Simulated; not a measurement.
Ir:
```xyz
1
Lattice="2.5411 0.0000 0.0000 0.0000 2.5411 0.0000 0.0000 0.0000 2.5411" Properties=species:S:1:pos:R:3 pbc="T T T"
Ir     0.0000     0.0000     0.0000
```

Relaxed with PBEsol. Special points in fractions of this cell's reciprocal vectors: Γ (0.000, 0.000, 0.000); X (0.000, 0.500, 0.000); M (0.500, 0.500, 0.000); R (0.500, 0.500, 0.500).

Problem. List the band energies nearest the Fermi level at these points for plane-wave PAW PBEsol with spin–orbit coupling.

Solution. In eV from the Fermi level; about four levels below and three above (degenerate sets whole), none deeper than 8.9 eV; … stands for higher levels left out; points with the same levels are listed once.

```
k                                below                above
-  -----------------------------------  -------------------
Γ              -6.37 -6.37 -6.37 -6.37  1.04 1.04 1.04 1.04
X              -1.36 -1.36 -1.24 -1.24          1.71 1.71 …
M              -1.25 -1.25 -0.80 -0.80  3.38 3.38 3.53 3.53
R  -5.71 -5.71 -5.71 -5.71 -5.14 -5.14  3.72 3.72 3.72 3.72
```

Space group Pm-3m (simple cubic). The cell is a constructed one: a structure type filled with these elements; neither database checked (COD, Materials Project) lists it. It is not the phase usual at ambient conditions (space group No. 225). The cell was relaxed with PBEsol under the symmetry of its start; its stability against distortions is not shown here. The run is not spin-polarised.

Potentials: the earlier of the program's two PAW sets. The files were generated under PBE; for other functionals the program regenerates the frozen cores, and for LDA and PBEsol the local potential too.
